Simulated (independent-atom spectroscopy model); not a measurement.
Model calculation of the refractive index n = 1 − δ + i β from Henke atomic scattering factors, independent atoms; the tables cover 30 eV to 30 keV.

The intended calculation: BaCaNdBiO₆, density 6.401 g/cm³, photon energy 4510.8 eV.

Task: The run returned δ = 5.141e-02 and β = 7.793e-03. What was wrong with the input?

Result: The density was typed in kg/m³, 1000 times too large, and δ and β scale with it. The sound input gives δ = 5.141e-05 and β = 7.793e-06. The typed input was:

```yaml
formula: BaCaNdBiO6
density: 6401   # g/cm3
photon_energy: 4510.8   # eV
```
